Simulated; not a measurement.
PdRhN₂ in space group R-3m (No. 166; Rh on 3b, Pd on 3a, N on 6c), PBE in a plane-wave PAW code, all energies at zero smearing, with the estimated change up to a 700 eV cutoff added, with one set of potentials and settings (totals compare only within such a set). Cell of 4 atoms (1 Rh, 1 Pd, 2 N): -14141.230 eV.

```csv
element,reference phase,E (eV/atom)
Rh,"Fm-3m, 1 atoms in the cell",-6402.9383
Pd,"Fm-3m, 1 atoms in the cell",-6972.9107
N,"Pa-3, 8 atoms in the cell",-384.0342
```

Formation energy per atom, worked out: (-14141.230 − 1×(-6402.9383) − 1×(-6972.9107) − 2×(-384.0342))/4 = 0.672 eV/atom (65 kJ per mol of atoms), at 0 K, without zero-point energy or fitted corrections.

The start of the workflow was typed in or built on a structure type; neither database checked (COD, Materials Project) lists it. Whether it is the stable phase at ambient conditions was not checked. The cell was relaxed with PBE under the symmetry of its start; whether a distortion lowers the energy is not shown. The workflow began spin-polarised and lost its moments. Its formation energy is positive at this level, so the cell may be metastable or incomplete. The references are the lowest solids computed at this level, not always the standard phases (solids in place of the gases).

Potentials: the earlier of the program's two PAW sets.
